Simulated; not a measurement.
Relaxed-ion elastic tensor of ZnCu (CsCl type, space group No. 221) in GPa (Voigt order), LDA in a plane-wave PAW code; density 9.06 g/cm³, 11.81 Å³ per atom.

```tsv
	1	2	3	4	5	6
1	158	153	153	0.0	0.0	0.0
2	153	158	153	0.0	0.0	0.0
3	153	153	158	0.0	0.0	0.0
4	0.0	0.0	0.0	106	0.0	0.0
5	0.0	0.0	0.0	0.0	106	0.0
6	0.0	0.0	0.0	0.0	0.0	106
```

Task: Is the crystal mechanically stable?

Result: Yes: the smallest eigenvalue of C is 4.7 GPa.

Task: Work out the Voigt and Reuss bounds. Is their mean of use?

Result: K_V = 155, K_R = 155; G_V = 64.8, G_R = 5.7 GPa. The bounds lie so far apart that a Hill average or a Debye temperature from it would say little.

Space group Pm-3m (CsCl type). Symmetry was held in the LDA relaxation. No spin polarisation was allowed. As this level gives no gap, shear constants depend on the k-mesh and smearing (Fermi–Dirac, 0.1 eV here).

Potentials: the earlier of the program's two PAW sets. The files were generated under PBE; for other functionals the program regenerates the frozen cores, and for LDA and PBEsol the local potential too.
